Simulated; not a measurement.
Input file for the program:

Input:
```yaml
crystal:
  lattice:
    - [-2.1438708853, 2.1438708853, 7.7511784797]
    - [2.1438708853, -2.1438708853, 7.7511784797]
    - [2.1438708853, 2.1438708853, -7.7511784797]
  atoms:
    - { symbol: Ba, position: [0.6290920802, 0.6290920802, 0.0] }
    - { symbol: Ba, position: [0.3709079198, 0.3709079198, 0.0] }
    - { symbol: Cd, position: [0.0, 0.0, 0.0] }
kpoints:
  mp_grid: { grid: [13, 13, 13] }
hamiltonian:
  xc: r2scan
  pseudopotentials: { kind: paw }
scf:
  occupations: { method: gaussian, width: 0.1 }
relax:
  f_tol: 0.01
  max_steps: 60
  cell: { stress_tol: 0.004 }
output: { eigenvalues: true }
```

Output (shortened):

```
basis.fft_grid_basis auto: the FFT boxes are laid along the combinations [[1, 0, 1], [0, 1, 1], [0, 0, 1]] of the cell's own vectors, 4.288, 4.288 and 8.323 Å …
Pseudopotential: Ba, paw, valence charge 10
Pseudopotential: Cd, paw, valence charge 20
Functional definition: r2SCAN
Crystal: 3 atoms, lattice volume = 142.503 Å³
Basis set: ecut = 500 eV, 3629 PW (Γ), FFT grids on a1+a3, a2+a3, a3, exchange–correlation on 128×128×256 points (64 copies of the dense FFT grid, shifted against one another)
Bands: 24, of which v1, the nominal top of the filled ones, is band 20 counted from 1 (19 counted from 0)
Symmetry: 16 space group operations
Space group: I4/mmm (ITA 139), of the structure as read, at distance tolerance 5.2e-5 Å
k-points: 196 of 2197
SCF 1 converged in 8 iterations: F = -20197.895739 eV  dr2 = 1.94e-8
relax step   1: F+E_penalty+E_count = -20197.89573862 eV  Δ(F+E_penalty+E_count) = +0.000e0 eV  max|allowed force component| = 1.195e-3 eV/Å  Δτ_max = 0.0000 Å  P = -0.033 GPa  Ω = 142.503 Å³  (8 SCF iters, dr2 threshold 1.00e-7 eV, accepted)
Crystal: 3 atoms, lattice volume = 142.240 Å³
SCF 2 converged in 7 iterations: F = -20197.895794 eV  dr2 = 1.66e-9
relax step   2: F+E_penalty+E_count = -20197.89579445 eV  Δ(F+E_penalty+E_count) = -5.583e-5 eV  max|allowed force component| = 6.137e-3 eV/Å  Δτ_max = 0.0026 Å  P = -0.012 GPa  Ω = 142.240 Å³  energy of the carried Pulay correction = +2.826e-5 eV  (7 SCF …
Crystal: 3 atoms, lattice volume = 142.151 Å³
Basis set: ecut = 500 eV, 3613 PW (Γ), FFT grids on a1+a3, a2+a3, a3, exchange–correlation on 128×128×256 points (64 copies of the dense FFT grid, shifted against one another)
SCF 3 converged in 7 iterations: F = -20197.895817 eV  dr2 = 1.60e-10
relax step   3: F+E_penalty+E_count = -20197.89581658 eV  Δ(F+E_penalty+E_count) = -2.213e-5 eV  max|allowed force component| = 8.073e-5 eV/Å  Δτ_max = 0.0016 Å  P = +0.003 GPa  Ω = 142.151 Å³  energy of the carried Pulay correction = +3.775e-5 eV  (7 SCF …
Crystal: 3 atoms, lattice volume = 142.159 Å³
SCF 4 converged in 5 iterations: F = -20197.895816 eV  dr2 = 4.92e-11
relax step   4: F+E_penalty+E_count = -20197.89581642 eV  Δ(F+E_penalty+E_count) = +1.612e-7 eV  max|allowed force component| = 2.115e-4 eV/Å  Δτ_max = 0.0001 Å  P = +0.001 GPa  Ω = 142.159 Å³  energy of the carried Pulay correction = +3.691e-5 eV  (5 SCF …
Crystal: 3 atoms, lattice volume = 142.169 Å³
SCF 5 converged in 9 iterations: F = -20197.895816 eV  dr2 = 7.22e-14
relax step   5: F+E_penalty+E_count = -20197.89581608 eV  Δ(F+E_penalty+E_count) = +3.385e-7 eV  max|allowed force component| = 7.270e-5 eV/Å  Δτ_max = 0.0000 Å  P =  0.000 GPa  Ω = 142.169 Å³  energy of the carried Pulay correction = +3.586e-5 eV  (9 SCF iters, accepted)
Crystal: 3 atoms, lattice volume = 142.169 Å³
SCF 6 converged in 6 iterations: F = -20197.895780 eV  dr2 = 2.22e-14
relax step   6: F+E_penalty+E_count = -20197.89578027 eV  Δ(F+E_penalty+E_count) = +3.581e-5 eV  max|allowed force component| = 7.510e-5 eV/Å  Δτ_max = 0.0000 Å  P =  0.000 GPa  Ω = 142.169 Å³  stress off target by 5.29e-4 GPa  SCF on the basis re-selected at …
SCF converged after 6 iterations
Stability not checked: this state was not tested for a lower state beside it, because too few of the mixer's solves of this state at the end of the SCF gave a …
Free energy (F): -20197.895780 eV
Harris-Foulkes:  -20197.895780 eV  (|F-HF|=7.28e-12)
Internal energy: -20197.882230 eV  (E = F + TS)
E sigma→0 (E₀):  -20197.889005 eV
Entropy (-TS):   -0.013550 eV (-4.517 meV/atom)
Fermi energy:    7.354674 eV
--- Per-component energies (eV) ---
  E_band       = -702.324398
  E_kinetic    = 839.725002
  E_local      = -5740.987531  (includes V_loc(G=0)·N_el)
  E_nonlocal   = 143.199673
  E_hartree    = 2595.098996
  E_xc         = -480.229917
  E_vxc        = -538.985970  (∫ρ·V_xc dr)
  E_paw        = -14606.764861  (= ΣΔE_a)
  E_vpaw       = -628.028307  (= ΣTr[D̂ρ^β])
  E_aug_tail   = 0.000004  (compensation charges beyond the density's cutoff)
  E_vtau       = 32.554738  (kinetic-family band-sum trace: ∫τ·v_τ [+ j·A + Jᵃ·Aᵃ] dr)
  E_ewald      = -2947.499657
  E_core_change = -0.423939  (= ΣΔE_core)
  E_smearing   = -0.013550  (= −TS)
  E_closure    =  0.000000  (closes the sum)
  Σ components = -20197.895780   (vs F -20197.895780, Δ=0.00e0)
--- Forces (eV/Å), atoms counted from 1 ---
  atom   1  Ba     0.00000000     0.00000000    -0.00007510
  atom   2  Ba     0.00000000     0.00000000     0.00007510
  atom   3  Cd     0.00000000     0.00000000     0.00000000
  max |Σ_I F_I| component: 2.60e-18 eV/Å
--- Stress (GPa, compression-positive) ---
       -0.000167       0.000000       0.000000
        0.000000      -0.000167       0.000000
        0.000000       0.000000      -0.000529
  P = ⅓ Tr σ = -0.0003 GPa (-0.003 kbar)
--- Band table (eV; the first three rows and the last of 196) ---
  k-point 0: bands = ["-98.1961", "-58.3201", "-58.3150", "-58.3150", "-22.3630", "-22.3239", "-7.4495", "-6.9774", "-6.9774", "-6.9768", "-6.9768", "-6.9544", "-1.5802", "-1.5184", "-1.5057", "-1.4980", "-1.4980", "2.6117", "6.0683", "6.8617", "8.2293", …
  k-point 1: bands = ["-98.1961", "-58.3201", "-58.3150", "-58.3150", "-22.3599", "-22.3216", "-7.4382", "-7.0047", "-6.9983", "-6.9960", "-6.9959", "-6.9496", "-1.5693", "-1.5154", "-1.5073", "-1.5045", "-1.4994", "2.7308", "6.2341", "6.7891", "8.3119", …
  k-point 2: bands = ["-98.1961", "-58.3201", "-58.3150", "-58.3150", "-22.3513", "-22.3151", "-7.4078", "-7.0754", "-7.0487", "-7.0467", "-7.0465", "-6.9468", "-1.5393", "-1.5186", "-1.5168", "-1.5032", "-1.5028", "3.0517", "6.6733", "6.6946", "8.0321", …
  k-point 195: bands = ["-98.1961", "-58.3201", "-58.3150", "-58.3150", "-22.3504", "-22.3339", "-7.3138", "-7.1015", "-7.0297", "-7.0057", "-6.9662", "-6.9441", "-1.5750", "-1.5181", "-1.5067", "-1.5009", "-1.4993", "2.8946", "5.2459", "7.8901", "7.9768", …
--- Relaxed structure (5 steps of the walk, 5 accepted, 1 SCFs on fresh bases) ---
  F+E_penalty+E_count = -20197.89578027 eV   max|allowed force component| = 7.510e-5 eV/Å   (the final SCF, on the basis selected at the relaxed cell)
  cell:  # Å, volume = 142.1688 Å³
    - [-2.1432680914661963, 2.1432680914661963, 7.737333701561611]
    - [2.1432680914661963, -2.1432680914661963, 7.737333701561611]
    - [2.1432680914661963, 2.1432680914661963, -7.737333701561611]
  atoms:
    - { symbol: Ba, position: [0.6291674413604357, 0.6291674413604357, 0.0] }
    - { symbol: Ba, position: [0.3708325586395645, 0.3708325586395645, 0.0] }
    - { symbol: Cd, position: [0.0, 0.0, 0.0] }
```

Cost: roughly 7 core-minutes on shared cores.

The first step of the workflow began from a Materials Project structure, measured or hypothetical; the Crystallography Open Database files this formula in space group No. 139, but the cells were not matched. Its standing as an ambient phase is unchecked. The r²SCAN relaxation kept the symmetry of its start; whether a distortion lowers the energy is not shown. Spin–orbit coupling is left out wherever it is not named.

Potentials: the later of the program's two PAW sets.

The program is a plane-wave DFT code.
